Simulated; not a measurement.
CaIn2:
Space group P6₃/mmc (No. 194); a = 4.9006 Å, b = 4.9006 Å, c = 7.7979 Å, α = 90.00°, β = 90.00°, γ = 120.00°

```csv
atom,site,symmetry,x,y,z
Ca,2b,-6m2,0.0000,0.0000,0.2500
In,4f,3m.,0.6667,0.3333,0.0495
```

Relaxed with r²SCAN.

### Question
Which orbitals make up the states near the Fermi level in plane-wave PAW r²SCAN?

### Answer
Within 0.5 eV of the Fermi level: In 5p 52 %, In 5s 18 %, Ca 4s 6 %, outside the projected shells 23 %. Projections are on Löwdin-orthogonalised atomic valence shells; empty p or d shells of many metals are not among them.

### Question
Tabulate the density of states.

### Answer
States/eV per cell of 6 atoms, in 0.25 eV bins, energy from the Fermi level.

```csv
E (eV),total,In 5p,In 5s,Ca 4s
-7.85,1.48,0.40,0.92,0.13
-7.60,1.93,0.55,1.23,0.10
-7.35,2.22,0.67,1.43,0.07
-7.10,1.92,0.61,1.22,0.04
-6.85,1.64,0.54,1.04,0.02
-6.60,1.84,0.66,1.10,0.03
-6.35,0.74,0.28,0.43,0.01
-6.10,0.56,0.22,0.31,0.01
-5.85,1.74,0.79,0.88,0.03
-5.60,1.53,0.74,0.72,0.02
-5.35,1.39,0.70,0.64,0.02
-5.10,1.68,0.86,0.73,0.03
-4.85,1.70,0.89,0.73,0.03
-4.60,1.46,0.77,0.63,0.02
-4.35,1.11,0.59,0.48,0.01
-4.10,0.87,0.47,0.37,0.01
-3.85,0.88,0.52,0.31,0.02
-3.60,1.01,0.66,0.26,0.05
-3.35,1.23,0.88,0.23,0.07
-3.10,2.32,1.84,0.28,0.12
-2.85,2.07,1.65,0.25,0.09
-2.60,2.40,1.98,0.23,0.09
-2.35,2.93,2.49,0.23,0.09
-2.10,3.50,3.07,0.21,0.05
-1.85,4.08,3.63,0.18,0.04
-1.60,4.26,3.78,0.15,0.03
-1.35,3.93,3.46,0.12,0.02
-1.10,3.50,3.06,0.10,0.01
-0.85,1.66,1.41,0.06,0.01
-0.60,1.05,0.87,0.04,0.00
-0.35,0.62,0.49,0.02,0.00
-0.10,0.54,0.32,0.07,0.03
0.15,0.93,0.39,0.21,0.09
0.40,1.33,0.53,0.34,0.10
0.65,2.42,1.05,0.58,0.13
0.90,4.92,2.28,0.95,0.14
1.15,4.86,2.10,0.95,0.13
1.40,3.98,1.82,0.67,0.18
1.65,4.48,2.07,0.66,0.22
1.90,5.02,2.17,0.63,0.27
2.15,5.36,2.14,0.59,0.27
2.40,6.32,2.07,0.64,0.21
2.65,7.09,1.80,0.58,0.19
2.90,5.24,1.25,0.41,0.30
3.15,6.78,1.36,0.40,0.34
3.40,5.95,0.94,0.24,0.28
```

Space group P6_3/mmc. The workflow started from a Materials Project entry (that database holds measured and hypothetical structures alike); the Crystallography Open Database copy checked does not list it. Its standing as an ambient phase is unchecked. The cell was relaxed with r²SCAN under the symmetry of its start; its stability against distortions is not shown here. Axis ratios of metals converge slowly with the k-mesh, so a and c are less sure than the volume. Spin–orbit coupling is left out wherever it is not named.

Potentials: the later of the program's two PAW sets.
